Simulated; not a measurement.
Consider the following.

CsBr:
```xyz
2
Lattice="4.3577 0.0000 0.0000 0.0000 4.3577 0.0000 0.0000 0.0000 4.3577" Properties=species:S:1:pos:R:3 pbc="T T T"
Cs     0.0000     0.0000     0.0000
Br     2.1788     2.1788     2.1788
```

This is the HSE06-relaxed structure.

Problem. All from DFT-HSE06 with PAW potentials, unless another level is named. Predict the band gap.

Solution. 5.50 eV (smallest direct gap 5.51 eV).

Problem. Next, the valence-band maximum?

Solution. at M.

Problem. Next, the conduction-band minimum?

Solution. at Γ.

Space group Pm-3m (CsCl type). Symmetry was held in the HSE06 relaxation. The hybrid was solved on a coarse mesh, the path and, where they were found, the r²SCAN edge points; its band edges are the extreme levels among these. Scalar-relativistic: spin–orbit coupling is off unless named, which matters more the heavier the elements.

Potentials: the later of the program's two PAW sets.
